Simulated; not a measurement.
The relaxed structure here is a generated cell of TiAl3: the first start was made by placing the elements on the sites of a structure type, and the end was not matched to a known phase here, so it may be hypothetical. Known forms of TiAl3 include space group No. 139.

The end point of a relaxation of TiAl3. Space group P2₁/m (No. 11). These are PBEsol (plane waves to 420 eV, PAW, scalar-relativistic) values and carry that method's errors.

```cif
data_Al6Ti2
_chemical_formula_sum 'Al6 Ti2'
_space_group_name_H-M_alt 'P21/m'
_space_group_IT_number 11
_space_group_name_Hall '-P 2yb'
_cell_length_a 6.88941
_cell_length_b 2.94368
_cell_length_c 6.98351
_cell_angle_alpha 90.000
_cell_angle_beta 114.309
_cell_angle_gamma 90.000
loop_
_space_group_symop_operation_xyz
  'x, y, z'
  '-x, -y, -z'
  '-x, y+1/2, -z'
  'x, -y+1/2, z'
loop_
_atom_site_label
_atom_site_type_symbol
_atom_site_symmetry_multiplicity
_atom_site_Wyckoff_symbol
_atom_site_fract_x
_atom_site_fract_y
_atom_site_fract_z
_atom_site_occupancy
Al1 Al 2 e 0.06013 0.25000 0.69768 1
Al2 Al 2 e 0.19734 0.75000 0.07530 1
Al3 Al 2 e 0.31889 0.25000 0.44322 1
Ti1 Ti 2 e 0.57214 0.25000 0.18593 1
```

- Volume per atom = 16.13 Å³
- Density = 3.31 g/cm³
- Band gap = zero (metallic)
- Density of states at the Fermi level = about 0.42 states/eV/atom (0.05 eV Fermi–Dirac broadening, 8×16×8 k-mesh)
- Shortest distances = Al–Al 2.72 Å; Al–Ti 2.75 Å; Ti–Ti 2.79 Å
- k-mesh = 8×16×8

Band energies at high-symmetry points (eV from the Fermi level; labels of this space group; no spin-orbit coupling), from −5 eV up to 0.9 eV:

| point | energies |
|---|---|
| Γ | -4.39 -1.46 -1.14 -0.96 -0.68 0.20 0.74 |
| Z | -3.77 -3.77 -3.35 -3.35 -3.18 -3.18 -2.52 -2.52 -1.58 -1.58 -0.86 -0.86 0.54 0.54 |
| D | -3.85 -3.85 -2.29 -2.29 -1.85 -1.85 -1.03 -1.03 -0.25 -0.25 0.22 0.22 |
| B | -4.74 -3.91 -3.65 -2.99 -2.38 -1.54 -0.65 -0.27 0.70 |
| A | -3.80 -3.77 -3.33 -2.98 -2.04 -1.03 -0.91 -0.70 0.36 |
| E | -5.00 -5.00 -3.84 -3.84 -3.26 -3.26 -1.38 -1.38 -1.00 -1.00 -0.63 -0.63 0.44 0.44 |
| C2 | -4.96 -4.96 -3.50 -3.50 -2.85 -2.85 -1.88 -1.88 -1.18 -1.18 -0.70 -0.70 0.02 0.02 |
| Y2 | -4.63 -4.30 -3.20 -2.48 -2.04 -1.66 -1.00 0.41 0.57 |

No spin polarisation in the result.

It was reached from a disturbed copy of a P6₃22 (No. 182) cell, against which it lies -0.30 eV/atom.
